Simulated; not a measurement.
A starting guess for AlPt:

```yaml
crystal:
  lattice:
    - [0.00000, 2.46502, 2.46502]
    - [2.46502, 0.00000, 2.46502]
    - [2.46502, 2.46502, 0.00000]
  atoms:
    - { symbol: Pt, position: [0.00000, 0.00000, 0.00000] }
    - { symbol: Al, position: [0.50000, 0.50000, 0.50000] }
```

### Question
What pressure does PBE in a plane-wave PAW code find here?

### Answer
21.9 GPa.

### Question
Cell and atoms are relaxed under the start's symmetry. What changes?

### Answer
The volume grows by 13.0 % and the energy changes by -119 meV/atom; space group Fm-3m. Structure at the end of this first relaxation, on a 12×12×12 k-mesh:
```yaml
crystal:
  lattice:
    - [0.00000, 2.56742, 2.56742]
    - [2.56742, 0.00000, 2.56742]
    - [2.56742, 2.56742, 0.00000]
  atoms:
    - { symbol: Pt, position: [0.00000, 0.00000, 0.00000] }
    - { symbol: Al, position: [0.50000, 0.50000, 0.50000] }
```

The start of the workflow was typed in or built on a structure type; neither database checked (COD, Materials Project) lists it. Its standing as an ambient phase is unchecked. The PBE relaxation kept the symmetry of its start; its stability against distortions is not shown here. No spin polarisation was allowed. Scalar-relativistic: spin–orbit coupling is off unless named, which matters more the heavier the elements.

Potentials: the later of the program's two PAW sets.
